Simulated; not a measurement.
Si₃Ru₂:
```
Si3Ru2
1.0
   11.13054     0.00000     0.00000
    0.00000     9.00456     0.00000
    0.00000     0.00000     5.56682
Si Ru
24 16
Direct
  0.36916   0.10635   0.60457
  0.63084   0.89365   0.39543
  0.13084   0.39365   0.10457
  0.86916   0.60635   0.89543
  0.86916   0.39365   0.39543
  0.13084   0.60635   0.60457
  0.63084   0.10635   0.89543
  0.36916   0.89365   0.10457
  0.18005   0.06313   0.91216
  0.81995   0.93687   0.08784
  0.31995   0.43687   0.41216
  0.68005   0.56313   0.58784
  0.68005   0.43687   0.08784
  0.31995   0.56313   0.91216
  0.81995   0.06313   0.58784
  0.18005   0.93687   0.41216
  0.42653   0.70722   0.55579
  0.57347   0.29278   0.44421
  0.07347   0.79278   0.05579
  0.92653   0.20722   0.94421
  0.92653   0.79278   0.44421
  0.07347   0.20722   0.55579
  0.57347   0.70722   0.94421
  0.42653   0.29278   0.05579
  0.50000   0.92493   0.75000
  0.50000   0.07507   0.25000
  0.00000   0.57507   0.25000
  0.00000   0.42493   0.75000
  0.50000   0.45935   0.75000
  0.50000   0.54065   0.25000
  0.00000   0.04065   0.25000
  0.00000   0.95935   0.75000
  0.25411   0.31258   0.76294
  0.74589   0.68742   0.23706
  0.24589   0.18742   0.26294
  0.75411   0.81258   0.73706
  0.75411   0.18742   0.23706
  0.24589   0.81258   0.76294
  0.74589   0.31258   0.73706
  0.25411   0.68742   0.26294
```

Relaxed with PBE. Special points in fractions of this cell's reciprocal vectors: Γ (0.000, 0.000, 0.000); X (0.500, 0.000, 0.000); S (0.500, 0.500, 0.000); Y (0.000, 0.500, 0.000); Z (0.000, 0.000, 0.500); U (0.500, 0.000, 0.500); R (0.500, 0.500, 0.500); T (0.000, 0.500, 0.500).

List the band energies nearest the valence-band maximum at these points for PBE (plane waves, PAW).

In eV from the valence-band maximum; about four levels below and three above (degenerate sets whole), none deeper than 8.9 eV; points with the same levels are listed once.

```json
[
 {"k": "Γ", "below": "-0.60 -0.55 -0.49 0.00", "above": "0.55 0.68 0.80"},
 {"k": "X", "below": "-0.63 -0.63 -0.41 -0.41", "above": "0.62 0.62 0.84 0.84"},
 {"k": "S", "below": "-0.81 -0.81 -0.62 -0.62", "above": "0.79 0.79 0.92 0.92"},
 {"k": "Y", "below": "-0.91 -0.91 -0.67 -0.67", "above": "0.70 0.70 0.94 0.94"},
 {"k": "Z", "below": "-0.75 -0.75 -0.75 -0.75 -0.49 -0.49", "above": "1.09 1.09 1.17 1.17"},
 {"k": "U", "below": "-0.74 -0.74 -0.74 -0.74", "above": "1.33 1.33 1.33 1.33"},
 {"k": "R", "below": "-0.79 -0.79 -0.79 -0.79", "above": "1.29 1.29 1.29 1.29"},
 {"k": "T", "below": "-0.78 -0.78 -0.78 -0.78", "above": "1.13 1.13 1.13 1.13"}
]
```

Space group Pbcn. The first step of the workflow began from a Materials Project structure, measured or hypothetical; the Crystallography Open Database files this formula in space group No. 60, but the cells were not matched. Its standing as an ambient phase is unchecked. Symmetry was held in the PBE relaxation; its stability against distortions is not shown here. No spin polarisation was allowed. Scalar-relativistic: spin–orbit coupling is off unless named, which matters more the heavier the elements.

Potentials: the later of the program's two PAW sets.
